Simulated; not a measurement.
## Settings compared: EuSb

Input:

```yaml
crystal:
  lattice:
    - [0.009883, 3.172704, 3.215362]
    - [3.162804, -0.003514, 3.228759]
    - [3.144581, 3.167878, 0.014709]
  atoms:
    - { symbol: Eu, position: [0.000293, 0.007031, 0.009024], spin: 6.6 }
    - { symbol: Sb, position: [0.547799, 0.492755, 0.452384] }
kpoints:
  mp_grid: { grid: [5, 5, 5], shift: [0.5, 0.5, 0.5] }
magnetization:
  spin_polarized: true
scf:
  occupations: { method: fermi_dirac }
hamiltonian:
  pseudopotentials: { kind: paw }
  xc: r2scan
basis:
  ecutwfc: 500
output:
  forces: true
  stress: true
  eigenvalues: true
  write_density: true
  write_potential: true
  elf: true
  volumetric_format: npy
```

Run with:

```bash
dft run input.yaml --threads 1 --pin off --max-ram 2560MiB --backend cpu --events-out ev --progress --plain --runs-dir out
```

Origin of the cell: a cell with some sites substituted, so it need not be a known compound.

The smearing width isn't typed, so it takes its default of 0.1 eV.

Output of this run (shortened):

```
Pseudopotentials: kind: paw
Pseudopotential: Eu, paw, valence charge 17, recommended cutoff 500 eV (meta_gga), Eu.paw
Pseudopotential: Sb, paw, valence charge 15, recommended cutoff 500 eV (meta_gga), Sb.paw
Functional definition: r2SCAN
  exchange = r2scan_x(k0 = k0, k1 = k1, a1 = a1)
  correlation = r2scan_c
Crystal: 2 atoms, lattice volume = 64.216 Å³
Basis set: ecut = 500 eV, 1643 PW (Γ), exchange–correlation on 144×144×144 points (64 copies of the dense FFT grid, shifted against one another)
Bands: 24, of which v1, the nominal top of the filled ones, is band 16 counted from 1 (15 counted from 0)
Symmetry: 1 space group operations
Space group: P1 (ITA 1), of the structure as read, at distance tolerance 4.0e-5 Å
[… 10 lines left out …]
Starting moments: Σ|m| = 6.6 μB on 1 of 2 sites
Functional: x = r2scan, c = r2scan; τ floored in thin density (d = 2e-4 eV/Å³)
SCF iter   1: F=—  HF=-15280.772126 eV  Δρ=2.92e-2  dr2=3.43e-1  dr2_τ=3.51e-3  dr2_m=2.94e-1  M=6.467 μB ∫|m|=6.633 μB
SCF iter   2: F=—  HF=-15281.017876 eV  Δρ=8.52e-3  dr2=2.22e-1  dr2_τ=2.77e-3  dr2_m=1.08e-3  M=6.376 μB ∫|m|=6.651 μB  defer=86  κ⁻¹=1.0e0(r=1)
SCF iter   3: F=—  HF=-15281.099905 eV  Δρ=6.61e-3  dr2=1.47e-1  dr2_τ=6.66e-4  dr2_m=1.50e-4  M=6.366 μB ∫|m|=6.684 μB  defer=86  κ⁻¹=3.3e-2(r=2)
SCF iter   4: F=—  HF=-15281.231347 eV  Δρ=2.97e-3  dr2=1.96e-2  dr2_τ=1.11e-4  dr2_m=5.45e-4  M=6.383 μB ∫|m|=6.782 μB  defer=86
SCF iter   5: F=—  HF=-15281.252054 eV  Δρ=3.53e-3  dr2=2.13e-2  dr2_τ=6.69e-5  dr2_m=7.44e-4  M=6.424 μB ∫|m|=6.782 μB  defer=86  κ⁻¹=1.0e0(r=1)
[… 10 lines left out …]
SCF iter  16: F=—  HF=-15281.313835 eV  Δρ=8.66e-6  dr2=5.17e-8  dr2_τ=6.58e-10  dr2_m=1.04e-8  M=6.516 μB ∫|m|=6.803 μB  defer=86  κ⁻¹=4.5e-6(r=8)
SCF iter  17: F=—  HF=-15281.313836 eV  Δρ=6.13e-6  dr2=2.24e-8  dr2_τ=2.68e-10  dr2_m=1.23e-9  M=6.517 μB ∫|m|=6.802 μB  defer=86  κ⁻¹=3.9e-6(r=8)
SCF iter  18: F=—  HF=-15281.313836 eV  Δρ=5.00e-6  dr2=9.10e-9  dr2_τ=1.37e-10  dr2_m=1.39e-9  M=6.517 μB ∫|m|=6.802 μB  defer=86  κ⁻¹=1.3e-5(r=8)
SCF iter  19: F=—  HF=-15281.313837 eV  Δρ=3.91e-6  dr2=4.53e-9  dr2_τ=8.51e-11  dr2_m=5.62e-10  M=6.517 μB ∫|m|=6.802 μB  defer=86  κ⁻¹=3.0e-6(r=8)
SCF iter  20: F=-15281.313837 eV  HF=-15281.313837 eV  Δρ=3.37e-6  dr2=4.00e-9  dr2_τ=4.39e-11  dr2_m=5.40e-10  M=6.517 μB ∫|m|=6.802 μB
SCF 1 converged in 20 iterations: F = -15281.313837 eV  dr2 = 4.00e-9
this state was not tested for a lower state beside it, because the mixer in use, unlike msr1, does not test its closes by its own steps (another_mixer; see scf.mixing.algorithm and scf.lower_state_search)
SCF converged after 20 iterations
Magnetization: 6.5165 μB (19.2583 up, 12.7417 down)
Absolute magnetization: 6.8036 μB (∫|ρ↑−ρ↓|, with the PAW one-centre terms)
Spin contamination: 0.1666 ħ² per cell (⟨S²⟩ above its minimum at these occupations)
Per-site moments (μB) at R_I (Å): [(6.557292, 1.208047), (-0.098489, 1.208047)]
Free energy (F): -15281.313837 eV
Harris-Foulkes:  -15281.313837 eV  (|F-HF|=6.88e-8)
Internal energy: -15281.189265 eV  (E = F + TS)
E sigma→0 (E₀):  -15281.251551 eV
Entropy (-TS):   -0.124572 eV (-62.286 meV/atom)
Fermi energy:    9.556275 eV
--- Per-component energies (eV) ---
  E_band       = -198.031994
  E_kinetic    = 565.277985
  E_local      = -3594.665861  (includes V_loc(G=0)·N_el)
  E_nonlocal   = 822.637449
  E_hartree    = 1520.443342
  E_xc         = -302.128998
  E_vxc        = -333.396889  (∫ρ·V_xc dr)
  E_paw        = -11002.905927  (= ΣΔE_a)
  E_vpaw       = -718.918168  (= ΣTr[D̂ρ^β])
  E_aug_tail   = -0.000001  (compensation charges beyond the density's cutoff)
  E_vtau       = 20.145096  (kinetic-family band-sum trace: ∫τ·v_τ [+ j·A + Jᵃ·Aᵃ] dr)
  E_ewald      = -3290.634036
  E_core_change = 0.786780  (= ΣΔE_core)
  E_smearing   = -0.124572  (= −TS)
  Σ components = -15281.313837   (vs F -15281.313837, Δ=0.00e0)
--- Forces (eV/Å), atoms counted from 1 ---
  atom   1  Eu    -1.290043    -0.129383     0.407967
  atom   2  Sb     1.290021     0.129359    -0.407962
  max |Σ_I F_I| component: 2.38e-5 eV/Å
--- Stress (GPa, compression-positive) ---
        6.279427      -0.071782       0.610577
       -0.071788       2.198582       0.170823
        0.610533       0.170782       1.393672
  P = ⅓ Tr σ = 3.2906 GPa (32.906 kbar)
```

The same input was run again with these changes:

1. `scf.occupations.method` fermi_dirac → tetrahedron; `kpoints.mp_grid.grid` [5, 5, 5] → [6, 6, 6]
2. `basis.ecutwfc` 500 → "300 eV"
3. `hamiltonian.pseudopotentials` { kind: paw } → { kind: nc }
4. `scf.occupations.width` default → 0.05; `hamiltonian.xc` r2scan → rpbe; `scf.mixing.preconditioner` default → ldos

```csv
run,end,SCF iterations,P (GPa),max force component (eV/Å),moment (μB),ΔE(σ→0) (meV/atom)
base,converged,20,3.29,1.290,6.52,0
1,converged,25,3.25,1.265,6.35,-0.66
2,converged,20,3.41,1.285,6.53,127.30
3,input refused,0,–,–,–,–
4,converged,10,4.59,1.251,6.49,–
```

Energies are compared only where functional, datasets, charge and starting cell are the same.

Not properties of the system: run 2 (too coarse or loose: `basis.ecutwfc` = "300 eV").

Caveats of the base run: f shells without a U or exact exchange are poorly placed; no spin-orbit coupling, though heavy elements are present; one start, so the magnetic state may not be the lowest; the k mesh is coarse if the cell is a metal.

Run 1: forces and stress under tetrahedra may miss the slope of the energy.
Run 2: the cutoff lies below the datasets' advice.
Run 4: forces of this functional can be a tenth off on datasets made under PBE.

Time of the base run: 49 s on 1 thread of AMD EPYC 9R45 96-Core Processor (Zen 5), on a shared host, peak memory 0.76 GiB, from the program's own first density.
